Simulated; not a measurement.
Relaxation of a generated cell, ZnCu2SnSe4 built in the stannite structure type; 8 atoms in the cell, which starts as I-42m (No. 121), tI16; a = b = 5.731 Å, c = 11.258 Å, α = β = γ = 90.00°. Calculation: PBE (plane waves to 420 eV, PAW, scalar-relativistic). Γ-centred k-mesh 6×6×6 on the run's cell (coarser than for final values), Fermi–Dirac smearing 0.05 eV. This is the first round of the run.

The optimiser's lines from the output (shortened; P is positive under compression):

```
relax step   1: F+E_penalty+E_count = -44473.04085338 eV  Δ(F+E_penalty+E_count) = +0.000e0 eV  max|allowed force component| = 4.511e-1 eV/Å  Δτ_max = 0.0000 Å  P = +2.542 GPa  Ω = 184.913 Å³  (15 SCF iters, dr2 threshold 1.00e-7 eV, accepted)
relax step   2: F+E_penalty+E_count = -44473.14432094 eV  Δ(F+E_penalty+E_count) = -1.035e-1 eV  max|allowed force component| = 1.243e-1 eV/Å  Δτ_max = 0.0720 Å  P = -0.393 GPa  Ω = 192.576 Å³  (9 SCF iters, dr2 threshold 8.00e-7 eV, accepted)
relax step   3: F+E_penalty+E_count = -44473.15223112 eV  Δ(F+E_penalty+E_count) = -7.910e-3 eV  max|allowed force component| = 2.050e-2 eV/Å  Δτ_max = 0.0155 Å  P = -0.025 GPa  Ω = 191.497 Å³  (7 SCF iters, dr2 threshold 8.00e-7 eV, accepted)
relax step   4: F+E_penalty+E_count = -44473.15254101 eV  Δ(F+E_penalty+E_count) = -3.099e-4 eV  max|allowed force component| = 5.833e-4 eV/Å  Δτ_max = 0.0039 Å  P = +0.018 GPa  Ω = 191.409 Å³  (8 SCF iters, dr2 threshold 2.63e-8 eV, accepted)
relax step   5: F+E_penalty+E_count = -44473.15253507 eV  Δ(F+E_penalty+E_count) = +5.940e-6 eV  max|allowed force component| = 2.823e-4 eV/Å  Δτ_max = 0.0002 Å  P = +0.002 GPa  Ω = 191.462 Å³  (7 SCF iters, dr2 threshold 2.65e-9 eV, accepted)
relax step   6: F+E_penalty+E_count = -44473.15441190 eV  Δ(F+E_penalty+E_count) = -1.877e-3 eV  max|allowed force component| = 2.422e-4 eV/Å  Δτ_max = 0.0000 Å  P = -0.004 GPa  Ω = 191.462 Å³  stress off target by 4.80e-3 GPa  SCF on the basis re-selected at this cell (its energy is not comparable with the rows above)  (13 SCF iters)
```

From the first to the last row the energy changes by -0.01 eV/atom and the volume by +3.5 %. The last row is marked as not comparable with the walk above it, whose basis was carried along; it does compare with step 1, since both stand on a basis selected at the nominal cutoff for their own cell.

Later rounds, restarted from the end of this one on a renewed k-mesh, logged 2 more steps and released under 0.01 eV/atom more. The final structure after all rounds: I-42m (No. 121), tI16, AFLOW prototype A2BC4D_tI16_121_d_a_i_b (H2_6, as in FeCu2SnS4); a = 5.7646 Å, b = 5.7646 Å, c = 11.5232 Å, α = 90.00°, β = 90.00°, γ = 90.00°. Between re-selections the logged energies stand on a plane-wave basis carried along with the cell. No spin polarisation in the result.

The run could not lose the symmetry of its start.

The first start was generated by placing the elements on the sites of a structure type. A measured structure of ZnCu2SnSe4 has the same space group, I-42m (No. 121); the sites were not compared with it. Another known form has space group No. 82.
